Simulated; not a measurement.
## Ti started on an Al site in zincblende AlP, 64 atoms, charge −1

Computed with DFT, PBEsol, PAW, plane waves.

Command:

```sh
dft run in.yaml --threads 2 --pin off --max-ram 19000MiB --runs-dir r --events-out ev --progress --plain --backend cuda --devices 0, --max-vram 18GiB
```

The input less its lattice and atoms (starting moments on atoms near the defect: 2 μB in all):

```yaml
crystal:
  symmetry: { detect: false }
kpoints:
  mp_grid: { grid: [1, 1, 1], shift: [0.25, 0.25, 0.25] }
hamiltonian:
  xc: pbesol
total_charge: -1
magnetization:
  spin_polarized: true
scf:
  occupations: { method: fermi_dirac, width: 0.01 }
relax:
  f_tol: 0.03
  max_steps: 80
  escape_saddle: false
  adjacent_minimum: "off"
output:
  forces: true
  eigenvalues: true
  populations: true
  charged_corrections: { epsilon: 9.8 }
```

Start:

```xyz
64
Lattice="10.9400 0.0000 0.0000 0.0000 10.9400 0.0000 0.0000 0.0000 10.9400" Properties=species:S:1:pos:R:3 pbc="T T T"
Al   10.9376    0.0102   10.9285
Al    0.0084    0.0023    5.4726
Al   10.9372    5.4489    0.0121
Al   10.9034    5.4919    5.4488
Al    5.4682    0.0089   10.9375
Al    5.4734   10.9314    5.4303
Al    5.4367    5.4978   10.9158
Al    2.7011    2.7096    0.0041
Al    2.7399    2.7796    5.4746
Al    2.7398    8.2047    0.0068
Al    2.7166    8.2183    5.4758
Al    8.2093    2.7541   10.9239
Al    8.1820    2.7143    5.4423
Al    8.1870    8.2181    0.0143
Al    8.2040    8.1907    5.4774
Al    2.6979    0.0140    2.7829
Al    2.7262   10.9257    8.2108
Al    2.7271    5.4489    2.7343
Al    2.7226    5.4445    8.1294
Al    8.2056   10.9104    2.7446
Al    8.1725    0.0144    8.2106
Al    8.1919    5.4789    2.7094
Al    8.1802    5.4723    8.1982
Al    0.0060    2.7142    2.7468
Al   10.9375    2.6797    8.1833
Al   10.9156    8.1985    2.7141
Al    0.0274    8.2150    8.1722
Al    5.4785    2.7400    2.7770
Al    5.4584    2.7611    8.1914
Al    5.4540    8.2245    2.7435
Al    5.4801    8.1815    8.1925
Ti    5.4357    5.4571    5.5064
P     1.3531    1.3583    1.3587
P     1.4025    1.3828    6.8457
P     1.3652    6.8211    1.4166
P     1.3557    6.8795    6.8252
P     6.8755    1.3619    1.3486
P     6.8537    1.3680    6.8363
P     6.8679    6.8518    1.3680
P     6.8435    6.8366    6.8322
P     4.1106    4.1352    1.3372
P     4.0843    4.1252    6.8217
P     4.0813    9.5772    1.3641
P     4.1219    9.5746    6.8304
P     9.5504    4.1102    1.3535
P     9.5600    4.0851    6.8631
P     9.5670    9.5749    1.3369
P     9.5830    9.5391    6.8413
P     4.1175    1.4021    4.0768
P     4.1269    1.3717    9.5875
P     4.1167    6.8257    4.1373
P     4.0849    6.8909    9.5905
P     9.5719    1.3547    4.1113
P     9.5580    1.3691    9.5679
P     9.5140    6.8175    4.1222
P     9.5614    6.8416    9.5908
P     1.3889    4.1517    4.0999
P     1.3548    4.1201    9.5622
P     1.3494    9.5355    4.0845
P     1.3423    9.5624    9.5582
P     6.8371    4.1029    4.0843
P     6.8355    4.1141    9.5861
P     6.8299    9.5774    4.0869
P     6.8153    9.5952    9.5972
```

Steps:

| step | energy less the first (eV) | largest force component (eV/Å) |
| --- | --- | --- |
| start | 0.000 | 0.941 |
| 1 | -0.474 | 0.254 |
| 2 | -0.518 | 0.023 |
| 3 | -0.518 | 0.023 |

A structure on the way, about -0.52 eV from the start:

```
Al Ti P
1.0
    10.94000    0.00000    0.00000
     0.00000   10.94000    0.00000
     0.00000    0.00000   10.94000
Al Ti P
31 1 32
Direct
  0.99931 0.00025 0.99963
  0.99954 0.00035 0.49984
  0.99965 0.50027 0.99987
  0.99894 0.50035 0.49921
  0.49955 0.00023 0.00008
  0.49921 0.99992 0.49967
  0.49891 0.50004 0.99947
  0.24958 0.25036 0.00025
  0.24866 0.24964 0.50138
  0.25004 0.74969 0.99972
  0.24883 0.74910 0.49843
  0.74901 0.25062 0.00007
  0.74856 0.24970 0.49852
  0.74902 0.74964 0.99982
  0.75079 0.75128 0.49962
  0.24941 0.00032 0.24997
  0.24973 0.00005 0.74969
  0.24867 0.50127 0.24920
  0.24817 0.49841 0.74879
  0.74916 0.00021 0.25000
  0.74867 0.00041 0.74937
  0.74838 0.49917 0.24869
  0.75067 0.50010 0.75093
  0.99970 0.25019 0.25000
  0.99934 0.25012 0.74925
  0.99999 0.75002 0.24961
  0.99976 0.74997 0.74924
  0.50081 0.24899 0.24940
  0.49815 0.24928 0.74920
  0.49814 0.74957 0.24922
  0.49936 0.75095 0.75057
  0.50202 0.50252 0.50190
  0.12447 0.12524 0.12496
  0.12395 0.12438 0.62538
  0.12416 0.62562 0.12408
  0.12424 0.62513 0.62459
  0.62503 0.12449 0.12420
  0.62423 0.12526 0.62466
  0.62409 0.62531 0.12453
  0.62980 0.63028 0.62972
  0.37490 0.37521 0.12520
  0.37271 0.37342 0.62597
  0.37443 0.87605 0.12450
  0.37405 0.87490 0.62454
  0.87548 0.37546 0.12457
  0.87432 0.37492 0.62442
  0.87442 0.87522 0.12488
  0.87525 0.87622 0.62491
  0.37441 0.12541 0.37516
  0.37455 0.12470 0.87580
  0.37269 0.62622 0.37284
  0.37370 0.62461 0.87410
  0.87535 0.12479 0.37500
  0.87410 0.12542 0.87473
  0.87431 0.62521 0.37390
  0.87547 0.62538 0.87551
  0.12464 0.37538 0.37510
  0.12386 0.37504 0.87570
  0.12397 0.87603 0.37510
  0.12473 0.87511 0.87493
  0.62567 0.37323 0.37262
  0.62413 0.37482 0.87458
  0.62421 0.87507 0.37456
  0.62438 0.87589 0.87547
```

End:

```
Al Ti P
1.0
    10.94000    0.00000    0.00000
     0.00000   10.94000    0.00000
     0.00000    0.00000   10.94000
Al Ti P
31 1 32
Direct
  0.99932 0.00025 0.99962
  0.99954 0.00035 0.49983
  0.99965 0.50026 0.99987
  0.99894 0.50035 0.49921
  0.49955 0.00023 0.00008
  0.49921 0.99992 0.49967
  0.49891 0.50004 0.99947
  0.24958 0.25036 0.00025
  0.24866 0.24964 0.50138
  0.25004 0.74969 0.99972
  0.24883 0.74909 0.49843
  0.74901 0.25062 0.00007
  0.74856 0.24970 0.49852
  0.74902 0.74964 0.99982
  0.75078 0.75128 0.49962
  0.24941 0.00032 0.24997
  0.24973 0.00005 0.74969
  0.24867 0.50127 0.24921
  0.24817 0.49841 0.74879
  0.74916 0.00021 0.25000
  0.74867 0.00042 0.74937
  0.74838 0.49917 0.24869
  0.75067 0.50010 0.75093
  0.99970 0.25019 0.25000
  0.99934 0.25012 0.74925
  0.99999 0.75002 0.24961
  0.99976 0.74997 0.74924
  0.50081 0.24899 0.24940
  0.49815 0.24928 0.74920
  0.49813 0.74957 0.24922
  0.49936 0.75095 0.75057
  0.50202 0.50252 0.50190
  0.12447 0.12524 0.12496
  0.12394 0.12437 0.62538
  0.12416 0.62562 0.12407
  0.12424 0.62513 0.62459
  0.62503 0.12449 0.12421
  0.62423 0.12526 0.62466
  0.62409 0.62531 0.12453
  0.62980 0.63028 0.62972
  0.37490 0.37521 0.12520
  0.37272 0.37342 0.62597
  0.37443 0.87605 0.12450
  0.37405 0.87490 0.62454
  0.87548 0.37546 0.12457
  0.87432 0.37492 0.62442
  0.87443 0.87522 0.12488
  0.87525 0.87621 0.62491
  0.37441 0.12541 0.37515
  0.37456 0.12470 0.87580
  0.37269 0.62623 0.37285
  0.37370 0.62461 0.87410
  0.87535 0.12479 0.37500
  0.87411 0.12542 0.87472
  0.87431 0.62521 0.37391
  0.87546 0.62538 0.87551
  0.12465 0.37539 0.37510
  0.12386 0.37504 0.87570
  0.12397 0.87603 0.37510
  0.12473 0.87511 0.87492
  0.62567 0.37323 0.37262
  0.62413 0.37482 0.87458
  0.62421 0.87508 0.37456
  0.62438 0.87589 0.87547
```

The calculation finished and met its thresholds.


(1) How much energy did the relaxation gain, and which atom moved most?

The moment started at 2 μB and ended at 2.0 μB; no other spin state is shown. The one k point has no symmetry partners, which can distort the end along one axis.

## Answers

(1) 0.52 eV in 3 steps, from a start with small random displacements; atom 40 (P) moved 0.09 Å, the median atom 0.03 Å (drift of the whole cell removed).
